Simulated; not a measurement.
Ti2N (anti-anatase, space group No. 141) under volume change, PBE in a plane-wave PAW code, shape and atoms relaxed at each volume.

```json
[
 {"V (Å³/atom)": "11.570", "E − E(relaxed) (meV/atom)": "66.7", "P (GPa)": "20.24"},
 {"V (Å³/atom)": "11.951", "E − E(relaxed) (meV/atom)": "28.1", "P (GPa)": "12.45"},
 {"V (Å³/atom)": "12.333", "E − E(relaxed) (meV/atom)": "…", "P (GPa)": "…"},
 {"V (Å³/atom)": "12.714", "E − E(relaxed) (meV/atom)": "0.0", "P (GPa)": "-0.01"},
 {"V (Å³/atom)": "13.096", "E − E(relaxed) (meV/atom)": "…", "P (GPa)": "…"},
 {"V (Å³/atom)": "13.477", "E − E(relaxed) (meV/atom)": "22.9", "P (GPa)": "-9.11"},
 {"V (Å³/atom)": "13.858", "E − E(relaxed) (meV/atom)": "48.9", "P (GPa)": "-12.69"}
]
```

Question: Complete the blanks.

Answer: 
- 13.096, E − E(relaxed) (meV/atom): 6.0
- 13.096, P (GPa): -4.92
- 12.333, E − E(relaxed) (meV/atom): 6.6
- 12.333, P (GPa): 5.74

Question: What does a third-order Birch–Murnaghan fit give for V₀, B₀ and B′?

Answer: V₀ = 12.71 Å³/atom, B₀ = 176 GPa, B′ = 4.2.

Space group I4_1/amd (anti-anatase). The workflow started from an entry of the Crystallography Open Database (COD), which files this formula under 2 space groups. Its standing as an ambient phase is unchecked. The cell was relaxed with PBE under the symmetry of its start; its stability against distortions is not shown here. No spin polarisation was allowed.

Potentials: the later of the program's two PAW sets.
